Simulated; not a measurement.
Polymorphs of BaTiO$_{3}$, each relaxed with PBEsol in a plane-wave PAW code:

A: P4mm
a = b = 3.955 Å, c = 4.045 Å, α = β = γ = 90.00°

| atom | site | symmetry | x | y | z |
|---|---|---|---|---|---|
| Ti | 1b | 4mm | 0.5000 | 0.5000 | 0.4470 |
| Ba | 1a | 4mm | 0.0000 | 0.0000 | 0.9318 |
| O | 1b | 4mm | 0.5000 | 0.5000 | 0.9019 |
| O | 2c | 2mm. | 0.0000 | 0.5000 | 0.4127 |

B: P6_3/mmc, a = 5.6867 Å, b = 5.6867 Å, c = 13.8769 Å, α = 90.00°, β = 90.00°, γ = 120.00°

Q: Put the candidates in order of energy per atom at 0 K, lowest first, for PBEsol.

A: A (+0 meV/atom), B (+12 meV/atom)

Q: Give each one's gap.

A: A 1.85 eV; B 1.84 eV.

Not the usual ambient phase: B. All cells were relaxed under the symmetry of their starts (and spin orders); stability against distortions was not tested throughout. Rows with no word on spin ran without spin polarisation. Spin–orbit coupling is left out wherever it is not named.

Energies hold the estimated change up to a 700 eV cutoff; steps of a few meV lie near the error of the meshes.

Potentials: the later of the program's two PAW sets.
